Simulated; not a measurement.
## Property card for AlOs

AlOs:
```yaml
crystal:
  lattice:
    - [2.99689, 0.00000, 0.00000]
    - [0.00000, 2.99689, 0.00000]
    - [0.00000, 0.00000, 2.99689]
  atoms:
    - { symbol: Al, position: [0.50000, 0.50000, 0.50000] }
    - { symbol: Os, position: [0.00000, 0.00000, 0.00000] }
```

Space group Pm-3m (No. 221), CsCl type; conventional cell a = b = c = 2.9969 Å, α = β = γ = 90.00°.

Method: r²SCAN (plane waves, PAW). Structure relaxed to zero pressure with the same functional. Other levels are named where they apply.

### Cell and energy

Volume per atom: 13.46 Å³
Density: 13.40 g/cm³
Formation energy from the elements (no fitted shifts): -0.45 eV/atom

### Electronic structure

- Electronic character: metallic (no gap)
- Density of states at the Fermi level: 0.63 states/eV per atom (mean over ±0.08 eV)
- Gap with spin–orbit coupling: none (metallic)

### Mechanics

- Bulk modulus (Birch–Murnaghan fit) = 255 GPa
- Pressure derivative B′ = 4.4
- Elastic constants (relaxed ions, GPa) = C11 = 385, C12 = 190, C44 = 165
- Mechanical stability = stable (all eigenvalues of C positive)
- Hill bulk and shear moduli = 255 and 134 GPa
- Young's modulus = 342 GPa
- Poisson's ratio = 0.28
- Debye temperature from the elastic constants = 440 K

### Charges

- Bader charges = Al +2.25, Os -2.25 e

A made-up cell: these elements were put on the sites of a structure type; the Crystallography Open Database copy checked does not list it. Whether it is the stable phase at ambient conditions was not checked. The cell was relaxed with r²SCAN under the symmetry of its start; its stability against distortions is not shown here. No spin polarisation was allowed. As this level gives no gap, shear constants depend on the k-mesh and smearing (Fermi–Dirac, 0.1 eV here). The references are the lowest solids computed at this level, not always the standard phases. Scalar-relativistic: spin–orbit coupling is off unless named, which matters more the heavier the elements.

Potentials: the earlier of the program's two PAW sets. The files were generated under PBE; for other functionals the program regenerates the frozen cores, and for LDA and PBEsol the local potential too.
